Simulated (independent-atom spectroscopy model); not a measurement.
## Cs₃FeS₃: electron backscattering and penetration

Material: Cs₃FeS₃, density 3.752 g/cm³ (from a DFT-relaxed cell). Monte Carlo simulation with 6000 electron tracks, free-atom Dirac elastic cross sections and the Joy-Luo stopping power; no straggling, secondaries or channelling.

Input settings:

```yaml
task: "sem"
elements: ["Cs", "Fe", "S"]
counts: [3, 1, 3]
density: 3.752   # g/cm^3
beam_energy: [2, 3, 25]   # keV
tilt: 0   # deg
```

Beam tilt 0° from the normal.

```
beam (keV)  backscatter coefficient  mean exit energy / beam energy  depth holding 99 % of tracks (nm)  median deposition depth (nm)  radius holding 90 % of exits (nm)
         2                     0.34                            0.70                                 79                            23                                 36
         3                     0.35                            0.71                                140                            40                                 67
        25                     0.37                            0.73                               3600                          1100                               2000
```

Run: 1.2 s of CPU time on 1 thread of Intel(R) Xeon(R) Processor @ 2.60GHz (shared host), peak memory 0.87 GiB.
